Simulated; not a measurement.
SnS$_{2}$:
```xyz
3
Lattice="3.7011 0.0000 0.0000 -1.8506 3.2053 0.0000 0.0000 0.0000 32.0000" Properties=species:S:1:pos:R:3 pbc="T T F"
S      1.8506     1.0684    17.4784
Sn     0.0000     0.0000    16.0000
S      0.0000     2.1368    14.5216
```
The layer is periodic in x and y and isolated along z.

Relaxed with PBE. Independent particles, no excitons; A = (ω/c) L ε₂ for a thin sheet at normal incidence, 0.1 eV broadening.

Tabulate the absorbance from PBE in a plane-wave PAW code.



```csv
E (eV),A xx (%)
0.2,0.0
0.4,0.0
0.6,0.0
0.8,0.0
1.0,0.0
1.2,0.0
1.4,0.0
1.6,0.0
1.8,0.0
2.0,0.3
2.2,0.7
2.4,1.0
2.6,1.5
2.8,3.3
3.0,4.8
3.2,5.3
3.4,5.7
3.6,4.5
3.8,18.4
4.0,27.7
4.2,14.9
4.4,13.1
4.6,13.9
4.8,14.9
5.0,27.2
5.2,27.6
5.4,21.3
5.6,20.8
5.8,18.0
6.0,14.9
6.2,13.9
6.4,20.2
6.6,19.6
6.8,16.7
7.0,18.7
7.2,9.8
7.4,8.3
7.6,7.2
7.8,6.2
8.0,5.8
```

Space group P-3m1 (1T). A layer that has been made, often on a substrate. The PBE relaxation kept the symmetry of its start; whether a distortion lowers the energy is not shown. Scalar-relativistic: spin–orbit coupling is off unless named, which matters more the heavier the elements.

Potentials: the later of the program's two PAW sets.
